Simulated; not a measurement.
Data:

AlB$_{2}$ (space group P6/mmm)

Space group P6/mmm (No. 191); a = 2.998 Å, b = 2.998 Å, c = 3.264 Å, α = 90.00°, β = 90.00°, γ = 120.00°

```tsv
atom	site	symmetry	x	y	z
Al	1a	6/mmm	0.0000	0.0000	0.0000
B	2d	-6m2	0.3333	0.6667	0.5000
```

Equation-of-state scan: isotropic scaling of the cell above, V₀ being its volume. Symmetry pins the atoms to their sites.

Computed with PBEsol (plane waves to 420 eV, PAW, scalar-relativistic). k mesh 18×18×14 (Γ-centred), Fermi-Dirac smearing 0.05 eV. The energy includes the smearing's −TS. Compression counts positive. With the shape held, the modulus is that of even scaling; a crystal free to change shape is softer. AlB2 was relaxed with its symmetry unable to fall. The PAW data are the program's earlier set. The zero of ΔE is the relaxed starting cell.

The scan covers V/V₀ from 0.940 to 1.060 in 9 points.

Problem. What is the fitted pressure derivative B₀′?

Solution. 3.8.

Problem. What bulk modulus at fixed cell shape B₀ follows from a third-order Birch-Murnaghan fit?

Solution. 196 GPa.

(A scan under strain: stresses follow from slopes of the energy per volume, elastic moduli from its curvatures.)
